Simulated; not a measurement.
Starting cell, TiPbO3 (cubic perovskite):

```xyz
5
Lattice="3.9664 0.0000 0.0000 0.0000 3.9664 0.0000 0.0000 0.0000 3.9664" Properties=species:S:1:pos:R:3 pbc="T T T"
Pb     0.0000     0.0000     0.0000
Ti     1.9832     1.9832     1.9832
O      0.0000     1.9832     1.9832
O      1.9832     1.9832     0.0000
O      1.9832     0.0000     1.9832
```

The atoms are displaced by Q × the pattern below (from a DFPT mode at Γ, largest move 1; Q in Å), at fixed cell. It is one choice among 3 degenerate patterns.

```tsv
atom	x	y	z
Pb1	0.000	0.000	-0.087
Ti2	0.000	0.000	-0.532
O3	0.000	0.000	0.861
O4	0.000	0.000	1.000
O5	0.000	0.000	0.861
```

Computed with PBE (plane waves to 420 eV, PAW, scalar-relativistic). k mesh 8×8×8 (Γ-centred), fixed occupations. Spin-orbit coupling is left out, though Pb is heavy. This is a high-temperature form of TiPbO3. TiPbO3 is run without spin polarisation. TiPbO3 was relaxed with its symmetry unable to fall.

At one point of the scan the forces (eV/Å) are:

| atom | Fx | Fy | Fz |
|---|---|---|---|
| Pb1 | 0.000 | 0.000 | -0.429 |
| Ti2 | 0.000 | 0.000 | 1.167 |
| O3 | 0.000 | 0.000 | 0.136 |
| O4 | 0.000 | 0.000 | -1.010 |
| O5 | 0.000 | 0.000 | 0.136 |

Q: Which point is it?
A) Q = 0.147 Å
B) Q = 0.088 Å
C) Q = 0.117 Å
D) Q = 0.176 Å

A: A, Q = 0.147 Å

(For displaced atoms, the force is minus the slope of the energy, and its curvature is a force constant, which sets phonon frequencies.)
